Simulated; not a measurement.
Tc (hcp (Mg type)), relaxed and computed with several functionals (plane waves, PAW).

```csv
functional,a (Å),c (Å),V (Å³/atom)
PBEsol,2.724,4.358,14.00
LDA,2.710,4.332,13.77
r²SCAN+D4,2.731,4.372,14.12
r²SCAN,2.737,4.381,14.21
PBE,2.752,4.403,14.44
PBE+D3(BJ),2.730,4.368,14.10
```

All cells were relaxed under the symmetry of their starts (and spin orders); stability against distortions was not tested throughout. Named crystals with no word on spin ran without spin polarisation. Scalar-relativistic: spin–orbit coupling is off unless named, which matters more the heavier the elements.

Potentials: the earlier of the program's two PAW sets (Tc and Pm come from another file). The files were generated under PBE; for other functionals the program regenerates the frozen cores, and for LDA and PBEsol the local potential too.

The program is a plane-wave DFT code.
